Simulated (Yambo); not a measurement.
SnF4 (space group I4/mmm, No. 139); a = 4.838 Å, b = 4.838 Å, c = 4.838 Å, α = 130.14°, β = 130.14°, γ = 73.18°. With the G0W0 scissor the direct gap on the mesh is 6.71 eV. Axes are Cartesian, with cell vectors (Å) (-2.04, 2.04, 3.88), (2.04, -2.04, 3.88), (2.04, 2.04, -3.88).

Q: Can the lowest exciton of this BSE run be trusted, and with what binding energy? (Yambo, LDA bands; 8×8×8 mesh, 12 valence and 1 conduction bands, static screening with 45 bands and a 3 Ry block, scissor 3.46 eV, Tamm-Dancoff.)

A: The two meshes tried agree. These are vertical excitations (zero momentum); the indirect quasiparticle gap, about 6.50 eV, is smaller than the direct one (6.71 eV on the GW mesh). The lowest state lies at 5.54 eV (strong for light along x, 2 states within 2 meV), the direct quasiparticle gap on this mesh at 6.71 eV. Its binding energy, counted from that gap, is 1.17 eV; it spreads over about 65 k points of the mesh. On a 6×6×6 mesh the same difference is 1.16 eV. The scissor comes from a G0W0 run whose convergence isn't established. Spin-orbit splittings are left out.

The standard potential for Sn keeps a d shell in the valence without the s and p states of that shell. In tests on such compounds this moved G0W0 gaps by up to about 0.9 eV, so absolute quasiparticle energies here are unreliable; differences between settings are what counts.

Geometry of the Materials Project entry, not relaxed at this level.

The distance between layers or molecules is the database entry's, not relaxed here. Functionals without dispersion can leave it too large, which widens gaps and weakens the response across layers: the numbers belong to this cell.
